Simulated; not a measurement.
Crystals of one structure type (rock salt), relaxed and computed with plane-wave PAW PBE.

```
crystal  a (Å)  ΔH_f (eV/atom)                               spin order and moments (μB)
-------  -----  --------------  --------------------------------------------------------
TiGe     5.194           -0.47                                        not spin-polarised
VGe      5.021            0.10  ferromagnetic; net 0.09 per atom; largest site about 0.2
CrGe     5.015            0.34  ferromagnetic; net 1.07 per atom; largest site about 2.5
CoGe     4.815            0.24                                          moments vanished
GeMo     5.139            0.45                                        not spin-polarised
GeRh     5.061           -0.13                                        not spin-polarised
GePd       ___             ___                                        not spin-polarised
SnGe     5.802            0.17                                        not spin-polarised
```

Question: What belongs in the gaps?

Answer: 
- GePd, a (Å): 5.215
- GePd, ΔH_f (eV/atom): -0.12

Spin orders computed, not proven ground states: VGe, rock salt ferromagnetic; CrGe, rock salt ferromagnetic. Constructed cells (a structure type filled with these elements, in neither database checked): TiGe, rock salt; VGe, rock salt; CrGe, rock salt; CoGe, rock salt; GeMo, rock salt; GeRh, rock salt; GePd, rock salt; SnGe, rock salt. Began spin-polarised and lost the moments: CoGe, rock salt. Unstable at this level: CrGe, rock salt; CoGe, rock salt. All cells were relaxed under the symmetry of their starts (and spin orders); stability against distortions was not tested throughout. Rows with no word on spin ran without spin polarisation. Scalar-relativistic: spin–orbit coupling is off unless named, which matters more the heavier the elements.

Potentials: the later of the program's two PAW sets.

Formation energies count from the lowest solids of the elements computed at the same level, not from gases.
